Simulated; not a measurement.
## Energy ranking of CrCoSi structures

Level of theory: DFT PBE, scalar-relativistic, plane waves, PAW. Settings: cutoff 420 eV, Γ-centred meshes spaced at most about 0.3 Å⁻¹, and about 0.25 Å⁻¹ or finer for metals (2π included), Gaussian smearing. Spin is collinear in cells that carry moments; the others ran without spin or lost their moments.

Energies over the elements count from the elements' standard structures at the same level, with no fitted energy shifts.

These are static total energies at zero pressure. Larger cells and other orderings weren't all tried, so the list isn't exhaustive. A magnetic state wasn't ruled out in cells without spin, among them R3m. Another magnetic order may lie lower.

Invented guesses were relaxed alike, and ends that match in structure, energy and magnetic state were merged. ΔE counts from the first row. Coordination counts Si atoms around Co and Cr (those within 1.25 times the shortest such distance or 1.15 times the sum of covalent radii). The ends were matched against large subsets of the Crystallography Open Database and the Materials Project, so a missing match doesn't prove that a structure is unreported.

| # | reached from | type and space group | atoms | Å³/atom | coordination | ΔE (meV/atom) | gap on mesh (eV) | moments | in databases |
| --- | --- | --- | --- | --- | --- | --- | --- | --- | --- |
| 1 | random cell | I4/mmm (No. 139) | 6 | 11.7 | Cr 4, Co 5 | 0 | 0.00 | none | no match |
| 2 | a relaxed cell, shaken at random and relaxed again | R3m (No. 160) | 3 | 11.3 | Cr 3, Co 3 | 136 | 0.00 | none | no match |
| 3 | random cell | P3m1 (No. 156) | 3 | 11.9 | Cr 1, Co 3 | 352 | 0.00 | none | no match |
| 4 | random cell | Immm (No. 71) | 3 | 15.4 | Cr 2, Co 2 | 1002 | 0.00 | opposed, unequal moments (Cr +2.0, Co -0.5 μB) | no match |

The lowest: Space group I4/mmm (No. 139), tetragonal, a = 3.350 Å, c = 12.476 Å. Around Cr lie 4 Cr at 2.37 Å, 4 Si at 2.47 Å and 4 Co at 2.74 Å; Co has 1 Si at 2.25 Å, 4 Si at 2.39 Å and 4 Cr at 2.74 Å; Si has 1 Co at 2.25 Å, 4 Co at 2.39 Å and 4 Cr at 2.47 Å. Its energy over the elements is −0.22 eV/atom. It lies below the elements, which doesn't yet make it stable against other compounds or structures. An observed structure of this formula, if there is one, may be missing.

```yaml
crystal:
  lattice:
    - [-1.67496, 1.67496, 6.23818]
    - [1.67496, -1.67496, 6.23818]
    - [1.67496, 1.67496, -6.23818]
  atoms:
    - { symbol: Cr, position: [0.50000, 0.00000, 0.50000] }
    - { symbol: Cr, position: [0.00000, 0.50000, 0.50000] }
    - { symbol: Co, position: [0.32610, 0.32610, 0.00000] }
    - { symbol: Co, position: [0.67390, 0.67390, 0.00000] }
    - { symbol: Si, position: [0.85408, 0.85408, 0.00000] }
    - { symbol: Si, position: [0.14592, 0.14592, 0.00000] }
```

The second: Space group R3m (No. 160), trigonal, a = 2.583 Å, c = 17.602 Å. Cr is surrounded by 3 Co at 2.46 Å, 3 Si at 2.53 Å and 6 Cr at 2.58 Å; Co has 3 Si at 2.39 Å, 3 Cr at 2.46 Å and 6 Co at 2.58 Å; Si has 3 Co at 2.39 Å, 3 Cr at 2.53 Å and 6 Si at 2.58 Å. Counting Si atoms around Co and Cr, the first has Cr 4, Co 5 and the second has Cr 3, Co 3. Shaken at random and relaxed again, row 3 falls into row 2, 217 meV/atom lower, so it is a saddle point or a shallow minimum. Cells without such a test can be saddle points. Some types were kept out of the candidates beforehand, so the set may lack a known form.
